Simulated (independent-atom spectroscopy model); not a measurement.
BaYb₂O₄: microprobe k-ratios

Material: BaYb₂O₄, density 8.162 g/cm³ (from a DFT-relaxed cell). k-ratios are calculated against notional pure-element standards by Monte Carlo with 8000 tracks; absorption is included, secondary fluorescence is not, and H to Be give no line. Absorption of lines under 1 keV comes from tables that are poor there, so their k-ratios are uncertain by tens of per cent; lines near an edge of the matrix are ill-defined too.

Input settings:

```yaml
task: "epma"
elements: ["Ba", "Yb", "O"]
counts: [1, 2, 4]
density: 8.162   # g/cm^3
beam_energy: 20.0   # keV
take_off_angle: 52.5   # deg
```

Beam 20 keV at normal incidence, take-off angle 52.5°.

```
 line  mass share (%)  k-ratio  k / mass fraction  escaping fraction  mean depth (nm)
Ba Lα            25.1    0.230               0.92               0.86              310
Yb Lα            63.2    0.585               0.93               0.94              270
 O Kα            11.7   0.0585               0.50               0.21              380
```

Run: 0.99 s of CPU time on 1 thread of Intel(R) Xeon(R) Processor @ 2.60GHz (shared host), peak memory 0.87 GiB. The time includes the standards where they had not yet been cached.
